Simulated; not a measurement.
### Question
Each is relaxed and computed with r²SCAN (plane waves, PAW). Which is the only metal?
A) Cs2MnCl4, I4/mmm (Cs on 4e, Mn on 2a, Cl on 4e, Cl on 4c)
B) La2O3, La2O3 or Ni2Al3 type
C) Rb2MgCl4, I4/mmm (Rb on 4e, Mg on 2a, Cl on 4e, Cl on 4c)
D) LaSi2Ru2, I4/mmm (La on 2a, Si on 4e, Ru on 4d)

### Answer
D, LaSi2Ru2, I4/mmm (La on 2a, Si on 4e, Ru on 4d). LaSi2Ru2: metal; La2O3: gap 4.23 eV (indirect); Rb2MgCl4: gap 5.65 eV (indirect); Cs2MnCl4: gap 2.58 eV (indirect). Spin orders computed, not proven ground states: Cs2MnCl4, I4/mmm (Cs on 4e, Mn on 2a, Cl on 4e, Cl on 4c) ferromagnetic. Standing as an ambient phase not checked: LaSi2Ru2, I4/mmm (La on 2a, Si on 4e, Ru on 4d); Rb2MgCl4, I4/mmm (Rb on 4e, Mg on 2a, Cl on 4e, Cl on 4c); Cs2MnCl4, I4/mmm (Cs on 4e, Mn on 2a, Cl on 4e, Cl on 4c). All cells were relaxed under the symmetry of their starts (and spin orders); stability against distortions was not tested throughout. Rows with no word on spin ran without spin polarisation. Scalar-relativistic: spin–orbit coupling is off unless named, which matters more the heavier the elements.

Potentials: the later of the program's two PAW sets.
